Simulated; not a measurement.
# CaHg: two-dimensional strain map

Theory: DFT LDA, scalar-relativistic, plane waves, PAW. The runs took a 420 eV cutoff, a Γ-centred 12×12×12 mesh and Gaussian smearing (0.15 eV). Spin–orbit coupling is left out, which can shift energies with elements as heavy as these. No spin polarisation. Energies are free energies at this smearing, counted from the undisturbed cell; pressure is positive in compression.

The undisturbed cell (as given, not relaxed at this level; it stands at -3.3 GPa, and it needn't be the usual structure):

```
Ca Hg
1.0
     3.75465    0.00000    0.00000
     0.00000    3.75465    0.00000
     0.00000    0.00000    3.75465
Ca Hg
1 1
Direct
  0.00000 0.00000 0.00000
  0.50000 0.50000 0.50000
```

The cell is strained by p along both x and y and by q along z, fractional coordinates fixed. Points are written (p, q).

Energy above the undisturbed cell in meV/atom (a dash: not computed):

```csv
p \ q,-0.080,0.000,0.080
-0.080,102.4,16.0,10.9
0.000,?,0.0,64.6
0.080,99.2,?,–
```

Question: Fill in the withheld energies.

Answer: (0.000, -0.080): -9.6; (0.080, 0.000): 152.2.

Timing: 8 of the runs behind this (LDA single point; inputs of 2 atoms) took 2.3 to 10 s of wall time each (median 6.6 s), on one thread (processor not recorded). Launch command: `dft run input.yaml --threads 1 --pin off --max-ram 1228MiB --backend cpu --events-out ev --progress --plain --runs-dir out`. The program was a development build.
